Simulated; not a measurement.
SnO₂ (rutile, space group No. 136) at seven volumes, PBEsol (plane waves, PAW), shape and atoms relaxed at each. One row is withheld.

```json
[
 {"V (Å³/atom)": "11.075", "P (GPa)": "22.39", "gap on the k-mesh (eV)": "1.98"},
 {"V (Å³/atom)": "11.440", "P (GPa)": "13.56", "gap on the k-mesh (eV)": "1.59"},
 {"V (Å³/atom)": "11.805", "P (GPa)": "6.16", "gap on the k-mesh (eV)": "1.24"},
 {"V (Å³/atom)": "12.171", "P (GPa)": "0.00", "gap on the k-mesh (eV)": "0.92"},
 {"V (Å³/atom)": "12.536", "P (GPa)": "-5.09", "gap on the k-mesh (eV)": "0.64"},
 {"V (Å³/atom)": "12.901", "P (GPa)": "-9.21", "gap on the k-mesh (eV)": "0.40"},
 {"V (Å³/atom)": "13.266", "P (GPa)": "?", "gap on the k-mesh (eV)": "?"}
]
```

Q: Fit the shown pressures and predict the withheld one.

A: Third-order Birch–Murnaghan: P = (3/2)B₀(x^(7/2) − x^(5/2))[1 + (3/4)(B′ − 4)(x − 1)] with x = (V₀/V)^(2/3). Least squares on the six rows gives V₀ = 12.172 Å³/atom, B₀ = 185.2 GPa, B′ = 5.24. At V = 13.266, x = 0.9442 and P = -12.72 GPa. The run itself gave -12.49 GPa.

Q: Do the same for the gap.

A: A parabola in y = ln(V/V₀) gives E_g = 0.92 + (-9.9)y + (15)y² eV; at y = 0.0861 that is 0.18 eV. The run gave 0.20 eV.

Space group P4_2/mnm (rutile). Symmetry was held in the PBEsol relaxation. Spin–orbit coupling is left out wherever it is not named.

Potentials: the earlier of the program's two PAW sets. The files were generated under PBE; for other functionals the program regenerates the frozen cores, and for LDA and PBEsol the local potential too.
